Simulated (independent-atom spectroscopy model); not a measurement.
K₆ZnSe₄: ion backscattering

Material: K₆ZnSe₄, density 2.876 g/cm³ (from a DFT-relaxed cell). Simulated ion backscattering from a thin film (Rutherford cross sections with L'Ecuyer screening, mean atomic weights, no energy loss or resonances); ideal resolution, and atoms about as light as the ion give no peak.

Conditions: 3 MeV ⁷Li ions, scattering angle 150°.

| energy (keV) | assignment | relative intensity | kinematic factor | cross section (b/sr) |
| --- | --- | --- | --- | --- |
| 1524 | K | 45.0 | 0.5079 | 0.506 |
| 2007 | Zn | 19.4 | 0.6689 | 1.31 |
| 2151 | Se | 100.0 | 0.7171 | 1.69 |

Q: How do the shares of the listed intensity compare with the atomic fractions?

A: Se: 60.8 % of the intensity, 36.4 % of the atoms; K: 27.4 % of the intensity, 54.5 % of the atoms; Zn: 11.8 % of the intensity, 9.1 % of the atoms. The Rutherford cross section grows roughly as Z².
